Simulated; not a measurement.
PtS:
```yaml
crystal:
  lattice:
    - [3.44630, 0.00000, 0.00000]
    - [0.00000, 3.44630, 0.00000]
    - [0.00000, 0.00000, 6.04593]
  atoms:
    - { symbol: Pt, position: [0.50000, 0.00000, 0.50000] }
    - { symbol: Pt, position: [0.00000, 0.50000, 0.00000] }
    - { symbol: S, position: [0.00000, 0.00000, 0.75000] }
    - { symbol: S, position: [0.00000, 0.00000, 0.25000] }
```

Relaxed with LDA. Special points in fractions of this cell's reciprocal vectors: Γ (0.000, 0.000, 0.000); X (0.000, 0.500, 0.000); M (0.500, 0.500, 0.000); Z (0.000, 0.000, 0.500); R (0.000, 0.500, 0.500); A (0.500, 0.500, 0.500).

Q: List the band energies nearest the valence-band maximum at these points for the unnamed program at the LDA level (PAW).

A: In eV from the valence-band maximum; about four levels below and three above (degenerate sets whole), none deeper than 8.9 eV; points with the same levels are listed once.

| k | below | above |
|---|---|---|
| Γ | -2.24 -2.03 -1.91 -1.47 | 3.62 3.62 3.84 |
| X | -2.22 -0.96 -0.46 -0.30 | 1.15 2.76 2.92 |
| M | -2.41 -2.41 -2.00 0.00 0.00 | 0.56 1.05 4.46 |
| Z | -2.08 -2.08 -0.28 -0.28 | 1.52 1.52 5.83 5.83 |
| R | -1.99 -1.97 -1.94 -0.55 | 2.30 3.67 3.68 |
| A | -1.14 -1.14 -0.22 -0.22 | 1.82 1.82 3.19 3.19 |

Space group P4_2/mmc. The workflow started from a Materials Project entry (that database holds measured and hypothetical structures alike); the Crystallography Open Database files this formula in space group No. 131, but the cells were not matched. Whether it is the stable phase at ambient conditions was not checked. The cell was relaxed with LDA under the symmetry of its start; its stability against distortions is not shown here. No spin polarisation was allowed. Spin–orbit coupling is left out wherever it is not named.

Potentials: the later of the program's two PAW sets.
